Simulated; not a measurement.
Input, command and steps of a relaxation.

```yaml
crystal:
  lattice:
    - [4.5987637751, 0.0, 0.0]
    - [0.0, 4.5987637751, 0.0]
    - [0.0, 0.0, 4.5987637751]
  atoms:
    - { symbol: Cd, position: [0.5, 0.0, 0.0] }
    - { symbol: Cd, position: [0.0, 0.5, 0.0] }
    - { symbol: Cd, position: [0.0, 0.0, 0.5] }
    - { symbol: Au, position: [0.0, 0.0, 0.0] }
basis:
  ecutwfc: 420
kpoints:
  mp_grid: { grid: [4, 4, 4] }
hamiltonian:
  xc: pbe
scf:
  occupations: { method: gaussian, width: 0.1 }
  lower_state_search: "off"
output:
  forces: true
  stress: true
  eigenvalues: true
relax:
  adjacent_minimum: "off"
  f_tol: 0.04
  max_steps: 70
  cell: { stress_tol: 0.4 }
```

```bash
dft run input.yaml --threads 1 --pin off --max-ram 2560MiB --backend cpu --events-out ev --progress --plain --runs-dir out
```

The calculation used an electronic-structure code, DFT PBE, scalar-relativistic, plane waves, PAW.

Of 9 frames 9 are shown, positions in Å and forces in eV/Å; the SCF threshold varies from step to step. The basis is chosen afresh for the last frame, the zero of the energies, and at times for earlier ones too; energy and pressure step there, also at an unchanged geometry. Here that happened at step 6 (-33 meV/atom, 2.0 GPa); the frames before carry an error of that size.

```xyz
4
Lattice="4.5988 0.0000 0.0000 0.0000 4.5988 0.0000 0.0000 0.0000 4.5988" Properties=species:S:1:pos:R:3:forces:R:3 pbc="T T T" step=1 free_energy_over_end_meV_per_atom=1276.81 pressure_GPa=46.93
Cd    2.2994    0.0000    0.0000    0.0000    0.0000    0.0000
Cd    0.0000    2.2994    0.0000    0.0000    0.0000    0.0000
Cd    0.0000    0.0000    2.2994    0.0000    0.0000    0.0000
Au    0.0000    0.0000    0.0000    0.0000    0.0000    0.0000
4
Lattice="4.8230 0.0000 0.0000 0.0000 4.8230 0.0000 0.0000 0.0000 4.8230" Properties=species:S:1:pos:R:3:forces:R:3 pbc="T T T" step=2 free_energy_over_end_meV_per_atom=505.59 pressure_GPa=22.20
Cd    2.4115    0.0000    0.0000    0.0000    0.0000    0.0000
Cd    0.0000    2.4115    0.0000    0.0000    0.0000    0.0000
Cd    0.0000    0.0000    2.4115    0.0000    0.0000    0.0000
Au    0.0000    0.0000    0.0000    0.0000    0.0000    0.0000
4
Lattice="5.0471 0.0000 0.0000 0.0000 5.0471 0.0000 0.0000 0.0000 5.0471" Properties=species:S:1:pos:R:3:forces:R:3 pbc="T T T" step=3 free_energy_over_end_meV_per_atom=137.12 pressure_GPa=8.21
Cd    2.5236    0.0000    0.0000    0.0000    0.0000    0.0000
Cd    0.0000    2.5236    0.0000    0.0000    0.0000    0.0000
Cd    0.0000    0.0000    2.5236    0.0000    0.0000    0.0000
Au    0.0000    0.0000    0.0000    0.0000    0.0000    0.0000
4
Lattice="5.1998 0.0000 0.0000 0.0000 5.1998 0.0000 0.0000 0.0000 5.1998" Properties=species:S:1:pos:R:3:forces:R:3 pbc="T T T" step=4 free_energy_over_end_meV_per_atom=46.93 pressure_GPa=1.83
Cd    2.5999    0.0000    0.0000    0.0000    0.0000    0.0000
Cd    0.0000    2.5999    0.0000    0.0000    0.0000    0.0000
Cd    0.0000    0.0000    2.5999    0.0000    0.0000    0.0000
Au    0.0000    0.0000    0.0000    0.0000    0.0000    0.0000
4
Lattice="5.2572 0.0000 0.0000 0.0000 5.2572 0.0000 0.0000 0.0000 5.2572" Properties=species:S:1:pos:R:3:forces:R:3 pbc="T T T" step=5 free_energy_over_end_meV_per_atom=41.70 pressure_GPa=-0.28
Cd    2.6286    0.0000    0.0000    0.0000    0.0000    0.0000
Cd    0.0000    2.6286    0.0000    0.0000    0.0000    0.0000
Cd    0.0000    0.0000    2.6286    0.0000    0.0000    0.0000
Au    0.0000    0.0000    0.0000    0.0000    0.0000    0.0000
4
Lattice="5.2572 0.0000 0.0000 0.0000 5.2572 0.0000 0.0000 0.0000 5.2572" Properties=species:S:1:pos:R:3:forces:R:3 pbc="T T T" step=6 free_energy_over_end_meV_per_atom=8.50 pressure_GPa=1.68
Cd    2.6286    0.0000    0.0000    0.0000    0.0000    0.0000
Cd    0.0000    2.6286    0.0000    0.0000    0.0000    0.0000
Cd    0.0000    0.0000    2.6286    0.0000    0.0000    0.0000
Au    0.0000    0.0000    0.0000    0.0000    0.0000    0.0000
4
Lattice="5.3038 0.0000 0.0000 0.0000 5.3038 0.0000 0.0000 0.0000 5.3038" Properties=species:S:1:pos:R:3:forces:R:3 pbc="T T T" step=7 free_energy_over_end_meV_per_atom=1.68 pressure_GPa=0.66
Cd    2.6519    0.0000    0.0000    0.0000    0.0000    0.0000
Cd    0.0000    2.6519    0.0000    0.0000    0.0000    0.0000
Cd    0.0000    0.0000    2.6519    0.0000    0.0000    0.0000
Au    0.0000    0.0000    0.0000    0.0000    0.0000    0.0000
4
Lattice="5.3351 0.0000 0.0000 0.0000 5.3351 0.0000 0.0000 0.0000 5.3351" Properties=species:S:1:pos:R:3:forces:R:3 pbc="T T T" step=8 free_energy_over_end_meV_per_atom=0.36 pressure_GPa=0.06
Cd    2.6676    0.0000    0.0000    0.0000    0.0000    0.0000
Cd    0.0000    2.6676    0.0000    0.0000    0.0000    0.0000
Cd    0.0000    0.0000    2.6676    0.0000    0.0000    0.0000
Au    0.0000    0.0000    0.0000    0.0000    0.0000    0.0000
4
Lattice="5.3351 0.0000 0.0000 0.0000 5.3351 0.0000 0.0000 0.0000 5.3351" Properties=species:S:1:pos:R:3:forces:R:3 pbc="T T T" step=9 free_energy_over_end_meV_per_atom=0.00 pressure_GPa=0.05
Cd    2.6676    0.0000    0.0000    0.0000    0.0000    0.0000
Cd    0.0000    2.6676    0.0000    0.0000    0.0000    0.0000
Cd    0.0000    0.0000    2.6676    0.0000    0.0000    0.0000
Au    0.0000    0.0000    0.0000    0.0000    0.0000    0.0000
```

The start puts this composition into another compound's structure type, which needn't suit it. The cell swells from 24.3 to 38.0 Å³ an atom, so the end can be far from any stable crystal. At the end the space group is Pm-3m (tolerance 0.05 Å).

It took 40 s on 1 thread of Intel(R) Xeon(R) Platinum 8488C (Sapphire Rapids), with other jobs on the host, peak memory 0.45 GiB.

The k mesh is coarse. Spin–orbit coupling is left out, which can shift energies with elements as heavy as these.